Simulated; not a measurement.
Here is the system:

MnS:
```yaml
crystal:
  lattice:
    - [1.83075, 1.05698, 5.94446]
    - [-1.83075, 1.05698, 5.94446]
    - [0.00000, -2.11397, 5.94446]
  atoms:
    - { symbol: Mn, position: [0.00000, 0.00000, 0.00000], spin: 4.5 }
    - { symbol: S, position: [0.75000, 0.75000, 0.75000] }
    - { symbol: Mn, position: [0.50000, 0.50000, 0.50000], spin: -4.5 }
    - { symbol: S, position: [0.25000, 0.25000, 0.25000] }
```

This is the r²SCAN-relaxed structure.

All from r²SCAN (plane waves, PAW), unless another level is named. Give the smallest direct gap on the standard path.

2.15 eV.

Next, the electron effective mass?

0.88, 1.2, 3.2 mₑ (principal values).

And the conduction-band minimum?

at F (3 equivalent valleys).

Next, the weight of the valence-edge state by species (Voronoi cells)?

S 62 %, Mn 38 %.

And the valence-band maximum?

at T.

Space group R-3m (nearly rock salt). The cell lies within 0.08 Å of space group Fm-3m (rock salt), so the lower symmetry may be a remainder of the relaxation or due to the spin order. Symmetry was held in the r²SCAN relaxation, as lowered by the spin order. Spin order of the final state: antiferromagnetic, chosen from 3 collinear starts compared on coarse meshes (ties went to the first, and starts can fall back to one state), not a proven ground state. Other orbital occupations within this spin state were not tried. No Hubbard U is applied. Point labels and valley counts follow the cell and symmetry of the run, lower than the named group.

Potentials: the later of the program's two PAW sets.
